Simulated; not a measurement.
## Swapping elements in the structure of BP

Theory: DFT PBE, scalar-relativistic, plane waves, PAW. (420 eV cutoff, 12×12×6 k-mesh, Gaussian smearing of 0.02 eV, no spin polarisation)

Starting point, cell and atoms relaxed:

```cif
data_structure
_symmetry_space_group_name_H-M 'P6_3mc'
_symmetry_Int_Tables_number 186
_cell_length_a 3.1997
_cell_length_b 3.1997
_cell_length_c 5.3056
_cell_angle_alpha 90.000
_cell_angle_beta 90.000
_cell_angle_gamma 120.000
_cell_volume 47.04
loop_
_atom_site_label
_atom_site_type_symbol
_atom_site_symmetry_multiplicity
_atom_site_Wyckoff_symbol
_atom_site_fract_x
_atom_site_fract_y
_atom_site_fract_z
_atom_site_occupancy
B1 B 2 b 0.66667 0.33333 0.50038 1
P1 P 2 b 0.66667 0.33333 0.87462 1
```

Each substitution replaces an element on all its sites; cell and atoms are then relaxed within the symmetry of the start. The crystals needn't be the stable forms of their compositions. Lengths are those of the primitive cell. Mesh and smearing follow each crystal's size and gap, and all runs are without spin polarisation.

Spin-orbit coupling is left out, which matters for the bands and energies of heavy elements.

Give the relaxed structure after B→Ga, P→Sb.

```cif
data_structure
_symmetry_space_group_name_H-M 'P6_3mc'
_symmetry_Int_Tables_number 186
_cell_length_a 4.3785
_cell_length_b 4.3785
_cell_length_c 7.2196
_cell_angle_alpha 90.000
_cell_angle_beta 90.000
_cell_angle_gamma 120.000
_cell_volume 119.87
loop_
_atom_site_label
_atom_site_type_symbol
_atom_site_symmetry_multiplicity
_atom_site_Wyckoff_symbol
_atom_site_fract_x
_atom_site_fract_y
_atom_site_fract_z
_atom_site_occupancy
Ga1 Ga 2 b 0.66667 0.33333 0.50048 1
Sb1 Sb 2 b 0.66667 0.33333 0.87452 1
```
It takes space group P6_3mc (No. 186, hexagonal). The conventional cell has a = 4.379 Å, b = 4.379 Å, c = 7.220 Å, α = 90.00°, β = 90.00°, γ = 120.00°. Around Ga (site symmetry 3m) lie 4 Sb at 2.69 to 2.70 Å. Sb (site symmetry 3m) has 4 Ga at 2.69 to 2.70 Å as nearest neighbours.

Give the relaxed structure after P→Bi.

```cif
data_structure
_symmetry_space_group_name_H-M 'P6_3mc'
_symmetry_Int_Tables_number 186
_cell_length_a 3.8889
_cell_length_b 3.8889
_cell_length_c 6.4074
_cell_angle_alpha 90.000
_cell_angle_beta 90.000
_cell_angle_gamma 120.000
_cell_volume 83.92
loop_
_atom_site_label
_atom_site_type_symbol
_atom_site_symmetry_multiplicity
_atom_site_Wyckoff_symbol
_atom_site_fract_x
_atom_site_fract_y
_atom_site_fract_z
_atom_site_occupancy
B1 B 2 b 0.66667 0.33333 0.50014 1
Bi1 Bi 2 b 0.66667 0.33333 0.87486 1
```
Symmetry: P6_3mc, No. 186, hexagonal system. Conventional cell: a = 3.889 Å, b = 3.889 Å, c = 6.407 Å, α = 90.00°, β = 90.00°, γ = 120.00°. Around B (site symmetry 3m) lie 4 Bi at 2.38 to 2.40 Å. Bi (site symmetry 3m) has 4 B at 2.38 to 2.40 Å as nearest neighbours.

Run times: 8 of the runs behind this (inputs of 4 atoms) took 6.1 s to 4.4 min of wall time each (median 33 s), on 1 to 4 threads of Arm Neoverse N1 or Intel Xeon 6975P-C (Granite Rapids). Launch command of the longest: `dft run input.yaml --threads 1 --pin off --max-ram 2560MiB --backend cpu --events-out ev --progress --plain --runs-dir out`. The hosts were shared, so the times are rough. The program was a development build.
